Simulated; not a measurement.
CoMo:
```
CoMo
1.0
    0.00000     2.41005     2.41005
    2.41005     0.00000     2.41005
    2.41005     2.41005     0.00000
Co Mo
1 1
Direct
  0.00000   0.00000   0.00000
  0.50000   0.50000   0.50000
```
The run is spin-polarised and ferromagnetic, with a small total moment of 0.34 μB per cell.

Relaxed with r²SCAN. Special points in fractions of this cell's reciprocal vectors: Γ (0.000, 0.000, 0.000); X (0.500, 0.000, 0.500); U (0.625, 0.250, 0.625); K (0.375, 0.375, 0.750); L (0.500, 0.500, 0.500); W (0.500, 0.250, 0.750).

Q: List the band energies nearest the Fermi level at these points for r²SCAN in a plane-wave PAW code.

A: In eV from the Fermi level; about four levels below and three above (degenerate sets whole), none deeper than 8.9 eV; points with the same levels are listed once.

```tsv
k	below	above
Γ ↑	-4.68 -4.68 -4.25 -4.25 -4.25	1.43 1.43 1.43
X ↑	-3.00 -1.64 -1.64 -0.82	1.22 1.38 1.38
U ↑	-3.07 -2.98 -1.88 -0.54	0.29 0.59 1.10
L ↑	-2.20 -2.20 -1.81 -1.81 -0.24	0.74 0.74 3.69
W ↑	-3.30 -1.90 -1.63 -1.19	0.10 0.10 1.35
Γ ↓	-4.57 -4.57 -4.03 -4.03 -4.03	1.71 1.71 1.71
X ↓	-2.83 -1.20 -1.20 -0.79	1.46 1.46 1.55
U ↓	-2.88 -2.81 -1.47 -0.25	0.60 0.69 1.21
L ↓	-2.08 -2.08 -1.46 -1.46	0.04 0.80 0.80
W ↓	-3.15 -1.71 -1.18 -1.15	0.41 0.41 1.43
```

Space group Fm-3m (rock salt). The start of the workflow was typed in or built on a structure type; neither database checked (COD, Materials Project) lists it. Its standing as an ambient phase is unchecked. The r²SCAN relaxation kept the symmetry of its start. At this level the phase is mechanically unstable. Spin order of the final state: ferromagnetic, the only order run, not a proven ground state. Its formation energy is positive at this level. Other orbital occupations within this spin state were not tried. Spin–orbit coupling is left out wherever it is not named.

Potentials: the earlier of the program's two PAW sets.
